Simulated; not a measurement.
In₂Au:
Space group Fm-3m (No. 225); a = b = c = 6.691 Å, α = β = γ = 90.00°

```csv
atom,site,symmetry,x,y,z
In,8c,-43m,0.2500,0.2500,0.2500
Au,4a,m-3m,0.0000,0.0000,0.0000
```
(The calculation used a cell of 3 atoms; values per cell refer to that cell.)

Relaxed with PBE.

Problem. Which orbitals make up the states near the Fermi level in plane-wave PAW PBE?

Solution. Within 0.5 eV of the Fermi level: In 5p 62 %, In 5s 21 %, Au 5d 7 %. Projections are on Löwdin-orthogonalised atomic valence shells; empty p or d shells of many metals are not among them.

Problem. Tabulate the density of states.

Solution. States/eV per cell of 3 atoms, in 0.25 eV bins, energy from the Fermi level.

```csv
E (eV),total,Au 5d,In 5p,In 5s
-7.85,0.67,0.03,0.21,0.29
-7.60,0.84,0.06,0.26,0.35
-7.35,1.01,0.11,0.31,0.41
-7.10,0.91,0.12,0.27,0.37
-6.85,0.82,0.13,0.22,0.35
-6.60,0.73,0.15,0.17,0.32
-6.35,0.67,0.19,0.12,0.30
-6.10,4.85,2.07,0.68,2.02
-5.85,2.34,1.43,0.31,0.58
-5.60,0.94,0.66,0.14,0.12
-5.35,0.84,0.53,0.20,0.06
-5.10,9.61,8.14,1.25,0.08
-4.85,5.29,4.78,0.40,0.02
-4.60,14.80,13.93,0.48,0.08
-4.35,2.13,1.63,0.24,0.06
-4.10,1.75,0.97,0.37,0.21
-3.85,1.38,0.61,0.37,0.23
-3.60,0.88,0.30,0.28,0.17
-3.35,0.92,0.27,0.32,0.20
-3.10,1.10,0.31,0.41,0.25
-2.85,1.06,0.27,0.41,0.26
-2.60,1.01,0.23,0.40,0.26
-2.35,0.96,0.20,0.40,0.26
-2.10,0.89,0.16,0.38,0.25
-1.85,0.98,0.16,0.48,0.24
-1.60,1.36,0.17,0.84,0.24
-1.35,1.37,0.15,0.87,0.24
-1.10,1.30,0.13,0.82,0.24
-0.85,1.23,0.11,0.77,0.24
-0.60,1.17,0.10,0.73,0.25
-0.35,1.15,0.09,0.68,0.28
-0.10,1.06,0.08,0.67,0.21
0.15,1.04,0.07,0.67,0.20
0.40,1.04,0.07,0.66,0.21
0.65,1.08,0.07,0.68,0.22
0.90,1.04,0.07,0.64,0.23
1.15,0.98,0.07,0.57,0.25
1.40,1.07,0.07,0.60,0.29
1.65,1.25,0.08,0.69,0.35
1.90,1.62,0.08,0.90,0.46
2.15,1.48,0.07,0.83,0.41
2.40,1.03,0.05,0.58,0.26
2.65,1.08,0.04,0.58,0.24
2.90,1.18,0.04,0.61,0.24
3.15,1.43,0.06,0.78,0.25
3.40,1.53,0.06,0.87,0.20
3.65,2.04,0.07,1.27,0.16
3.90,1.80,0.06,1.18,0.14
4.15,1.51,0.05,1.01,0.11
4.40,1.67,0.04,1.10,0.09
4.65,2.19,0.04,1.38,0.12
```

The workflow started from a Materials Project entry (that database holds measured and hypothetical structures alike); the Crystallography Open Database files this formula in space group No. 225, but the cells were not matched. Its standing as an ambient phase is unchecked. Symmetry was held in the PBE relaxation; whether a distortion lowers the energy is not shown. Spin–orbit coupling is left out wherever it is not named.

Potentials: the earlier of the program's two PAW sets.
